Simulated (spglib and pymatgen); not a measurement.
Film: Pd3Au, Pm-3m (No. 221), a = b = c = 3.9677 Å, α = β = γ = 90.00°.

Substrate: MgO, Fm-3m (No. 225), a = b = c = 4.1940 Å, α = β = γ = 90.00°; face (111).

Find a small coincidence cell for low-index faces of Pd3Au on MgO (111), and its misfit.

One answer among several that fit: lattice matching after Zur and McGill, cells up to 250 Å², about 3 % in length and 1 % in angle, strain as put on the film; geometry alone, chemistry at the interface ignored.

```json
[
 {"film face": "(001)", "film meshes": "10", "substrate meshes": "21", "area (Å²)": "159.9", "side 1 (Å)": "7.85", "side 2 (Å)": "20.76", "angle (°)": "79.1", "strain 1 (%)": "-1.1", "strain 2 (%)": "+2.6"},
 {"film face": "(110)", "film meshes": "7", "substrate meshes": "20", "area (Å²)": "152.3", "side 1 (Å)": "11.86", "side 2 (Å)": "12.93", "angle (°)": "83.4", "strain 1 (%)": "-0.3", "strain 2 (%)": "-1.8"},
 {"film face": "(111)", "film meshes": "7", "substrate meshes": "25", "area (Å²)": "190.4", "side 1 (Å)": "14.83", "side 2 (Å)": "14.83", "angle (°)": "60.0", "strain 1 (%)": "-0.1", "strain 2 (%)": "-0.1"},
 {"film face": "(211)", "film meshes": "none", "substrate meshes": "–", "area (Å²)": "–", "side 1 (Å)": "–", "side 2 (Å)": "–", "angle (°)": "–", "strain 1 (%)": "–", "strain 2 (%)": "–"}
]
```

MgO: Structure: Materials Project mp-1265, relaxed with DFT.

Structure: Materials Project mp-999298, relaxed with DFT. By spglib and pymatgen, symprec 0.01 Å.
